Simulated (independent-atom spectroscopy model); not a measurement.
## V₃P₄S₁₂: ion backscattering

Material: V₃P₄S₁₂, density 2.692 g/cm³ (from a DFT-relaxed cell). Calculated for a thin film: kinematic factor at the mean atomic weight, Rutherford cross section in the laboratory frame with L'Ecuyer screening, area = atoms × cross section. Energy loss, isotope splitting and nuclear resonances are left out, resolution is ideal, and atoms about as light as the ion give no peak.

Conditions: 2.3 MeV ⁴He ions, scattering angle 150°.

| energy (keV) | assignment | relative intensity | kinematic factor | cross section (b/sr) |
| --- | --- | --- | --- | --- |
| 1416 | P | 29.2 | 0.6156 | 0.246 |
| 1440 | S | 100.0 | 0.6259 | 0.280 |
| 1714 | V | 52.5 | 0.7454 | 0.587 |

Question: How do the shares of the listed intensity compare with the atomic fractions?

Answer: S: 55.0 % of the intensity, 63.2 % of the atoms; V: 28.9 % of the intensity, 15.8 % of the atoms; P: 16.1 % of the intensity, 21.1 % of the atoms. The Rutherford cross section grows roughly as Z².
